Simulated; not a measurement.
CdSe with arsenic replacing Se: do the settings matter for the field gradients?

This input was run with an electronic-structure code:

```yaml
crystal:
  lattice:
    - [8.6, 0.0, 0.0]
    - [-4.3, 7.4478184726, 0.0]
    - [0.0, 0.0, 14.04]
  atoms:
    - { symbol: Cd, position: [0.1666666666, 0.3333333334, 0.0] }
    - { symbol: Cd, position: [0.1666666666, 0.3333333334, 0.5] }
    - { symbol: Cd, position: [0.1666666666, 0.8333333334, 0.0] }
    - { symbol: Cd, position: [0.1666666666, 0.8333333334, 0.5] }
    - { symbol: Cd, position: [0.6666666666, 0.3333333334, 0.0] }
    - { symbol: Cd, position: [0.6666666666, 0.3333333334, 0.5] }
    - { symbol: Cd, position: [0.6666666666, 0.8333333334, 0.0] }
    - { symbol: Cd, position: [0.6666666666, 0.8333333334, 0.5] }
    - { symbol: Cd, position: [0.3333333334, 0.1666666666, 0.25] }
    - { symbol: Cd, position: [0.3333333334, 0.1666666666, 0.75] }
    - { symbol: Cd, position: [0.3333333334, 0.6666666666, 0.25] }
    - { symbol: Cd, position: [0.3333333334, 0.6666666666, 0.75] }
    - { symbol: Cd, position: [0.8333333334, 0.1666666666, 0.25] }
    - { symbol: Cd, position: [0.8333333334, 0.1666666666, 0.75] }
    - { symbol: Cd, position: [0.8333333334, 0.6666666666, 0.25] }
    - { symbol: Cd, position: [0.8333333334, 0.6666666666, 0.75] }
    - { symbol: As, position: [0.1666666666, 0.3333333334, 0.1925] }
    - { symbol: Se, position: [0.1666666666, 0.3333333334, 0.6925] }
    - { symbol: Se, position: [0.1666666666, 0.8333333334, 0.1925] }
    - { symbol: Se, position: [0.1666666666, 0.8333333334, 0.6925] }
    - { symbol: Se, position: [0.6666666666, 0.3333333334, 0.1925] }
    - { symbol: Se, position: [0.6666666666, 0.3333333334, 0.6925] }
    - { symbol: Se, position: [0.6666666666, 0.8333333334, 0.1925] }
    - { symbol: Se, position: [0.6666666666, 0.8333333334, 0.6925] }
    - { symbol: Se, position: [0.3333333334, 0.1666666666, 0.4425] }
    - { symbol: Se, position: [0.3333333334, 0.1666666666, 0.9425] }
    - { symbol: Se, position: [0.3333333334, 0.6666666666, 0.4425] }
    - { symbol: Se, position: [0.3333333334, 0.6666666666, 0.9425] }
    - { symbol: Se, position: [0.8333333334, 0.1666666666, 0.4425] }
    - { symbol: Se, position: [0.8333333334, 0.1666666666, 0.9425] }
    - { symbol: Se, position: [0.8333333334, 0.6666666666, 0.4425] }
    - { symbol: Se, position: [0.8333333334, 0.6666666666, 0.9425] }
total_charge: -1
kpoints:
  mp_grid: { grid: [3, 3, 2] }
scf:
  occupations: { method: fermi_dirac, width: 0.01 }
  mixing: { algorithm: msr1, beta: 0.5 }
hamiltonian:
  xc: revpbe
  pseudopotentials: { kind: paw }
output:
  forces: true
  stress: true
  populations: true
  efg: { quadrupole_moments_barn: { As: 0.311 }, contact_densities: true }
```

It converged. Of its output the block on the nuclei alone is shown, without the SCF iterations, energies, forces and stress (one atom of each set, the first 14 sets):

```
--- PAW observables at the nuclei: V_zz in 10²¹ V/m², potentials from the cell's mean, atoms counted from 1 ---
  atom   1  Cd V_zz =    -3.118917   η = 0.0000   by run symmetry: allowed
            electrostatic potential = -7704.682110 V   contact ρ = 1036380.911671 e/Å³
  atom   2  Cd V_zz =    +3.509487   η = 0.0000   by run symmetry: allowed
            electrostatic potential = -7704.244499 V   contact ρ = 1036373.179923 e/Å³
  atom   3  Cd V_zz =    +2.338693   η = 0.1366   by run symmetry: allowed
            electrostatic potential = -7704.295981 V   contact ρ = 1036372.877542 e/Å³
  atom   4  Cd V_zz =    +3.658836   η = 0.1280   by run symmetry: allowed
            electrostatic potential = -7704.230907 V   contact ρ = 1036373.754525 e/Å³
  atom   9  Cd V_zz =    -6.317777   η = 0.9533   by run symmetry: allowed
            electrostatic potential = -7704.822577 V   contact ρ = 1036383.418175 e/Å³
  atom  10  Cd V_zz =    +2.050205   η = 0.0131   by run symmetry: allowed
            electrostatic potential = -7704.165455 V   contact ρ = 1036373.542634 e/Å³
  atom  15  Cd V_zz =    +4.217264   η = 0.0000   by run symmetry: allowed
            electrostatic potential = -7704.412286 V   contact ρ = 1036373.287737 e/Å³
  atom  16  Cd V_zz =    +2.708879   η = 0.0000   by run symmetry: allowed
            electrostatic potential = -7704.128291 V   contact ρ = 1036373.375643 e/Å³
  atom  17  As V_zz =    +0.943973   η = 0.0000   by run symmetry: allowed   C_q = +7.0986 MHz
            electrostatic potential = -4515.433809 V   contact ρ = 235596.114121 e/Å³
  atom  18  Se V_zz =    -2.360471   η = 0.0000   by run symmetry: allowed
            electrostatic potential = -4709.808384 V   contact ρ = 262989.216649 e/Å³
  atom  19  Se V_zz =    -3.912214   η = 0.2534   by run symmetry: allowed
            electrostatic potential = -4710.219660 V   contact ρ = 262989.669381 e/Å³
  atom  20  Se V_zz =    -2.480936   η = 0.1234   by run symmetry: allowed
            electrostatic potential = -4709.819736 V   contact ρ = 262989.258894 e/Å³
  atom  25  Se V_zz =    -4.518293   η = 0.1086   by run symmetry: allowed
            electrostatic potential = -4709.993433 V   contact ρ = 262989.738539 e/Å³
  atom  26  Se V_zz =    -2.641625   η = 0.3408   by run symmetry: allowed
            electrostatic potential = -4710.006823 V   contact ρ = 262989.582608 e/Å³
```

Task: Can these gradients be trusted, and how do they compare with a run on standard settings?

Result: As results of these settings, within the limits told below. Against the standard input the change is `hamiltonian.xc`: pbe → revpbe; `scf.mixing.algorithm`: not typed → msr1; `scf.mixing.beta`: not typed → 0.5. A site carries the number of its first atom; V_zz in 10²¹ V/m².

```
site  V_zz standard  η standard  V_zz here  η here
 Cd1          -2.97        0.00      -3.12    0.00
 Cd2           3.41        0.00       3.51    0.00
 Cd3           2.37        0.13       2.34    0.14
 Cd4           3.56        0.12       3.66    0.13
 Cd9          -5.95        0.97      -6.32    0.95
Cd15           4.04        0.00       4.22    0.00
  As           0.16        0.00       0.94    0.00
Se18          -2.30        0.00      -2.36    0.00
Se19          -3.44        0.32      -3.91    0.25
Se25          -4.43        0.10      -4.52    0.11
Se26          -2.63        0.35      -2.64    0.34
Se31          -2.26        0.00      -2.34    0.00
```

The largest change of V_zz is on As, from 0.16 to 0.94. In per cent, |V_zz| changes by -1 to +6 on Cd, +1 to +14 on Se (all sites that start above 2). The table leaves out 4 of the 16 sites, with |V_zz| up to 2.71; their tensors move by 0.06 at most along any direction. The statements above cover all sites. SCF iterations: 12 and 10.

On the reference run: The run isn't spin-polarised, and a state with spin may lie lower. The defect repeats with the cell of 32 atoms, so it feels its images: sites between two images don't show the values beside a lone defect, and zeros or small values of η there can come from the images' arrangement. Cd and Se carry a gradient in the pure host already, so the values there aren't the defect's effect alone. A uniform background compensates the cell's charge. The defect cell has no gap above 0.1 eV on its mesh, so the values can hang on the smearing and the k-mesh. Without spin–orbit coupling (the program notes it for Cd) the gradients can shift by some per cent, and by up to a factor of two, as the program warns. The neighbours have not yet relaxed around the defect (largest force 1.1 eV/Å), so a real crystal will differ.

Run times: of two timed runs behind this (inputs of 32 atoms), the shorter needed 1.8 min of wall time and the longer 2.2 min, on 4 threads of Arm Neoverse V1. Launch command: `dft run input.yaml --threads 4 --pin off --max-ram 8192MiB --backend cpu --events-out ev --progress --plain --runs-dir out`. The machines were shared, so the times are rough. The program was a development build.
